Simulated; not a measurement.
LiF (rock salt, Fm-3m) at seven volumes, plane-wave PAW PBEsol, scaled uniformly. One row is withheld.

```
V (Å³/atom)  P (GPa)  gap on the k-mesh (eV)
-----------  -------  ----------------------
7.316           8.24                    9.96
7.557           5.04                    9.64
7.798           2.31                    9.34
8.039          -0.02                    9.06
8.281          -2.01                    8.80
8.522          -3.72                    8.56
8.763              ?                       ?
```

Problem. Fit the shown pressures and predict the withheld one.

Solution. Third-order Birch–Murnaghan: P = (3/2)B₀(x^(7/2) − x^(5/2))[1 + (3/4)(B′ − 4)(x − 1)] with x = (V₀/V)^(2/3). Least squares on the six rows gives V₀ = 8.037 Å³/atom, B₀ = 71.81 GPa, B′ = 4.23. At V = 8.763, x = 0.9440 and P = -5.17 GPa. The run itself gave -5.18 GPa.

Problem. Do the same for the gap.

Solution. A parabola in y = ln(V/V₀) gives E_g = 9.06 + (-9.0)y + (6)y² eV; at y = 0.0865 that is 8.33 eV. The run gave 8.33 eV.

The cell was relaxed with PBEsol under the symmetry of its start.

Potentials: the earlier of the program's two PAW sets. The files were generated under PBE; for other functionals the program regenerates the frozen cores, and for LDA and PBEsol the local potential too.
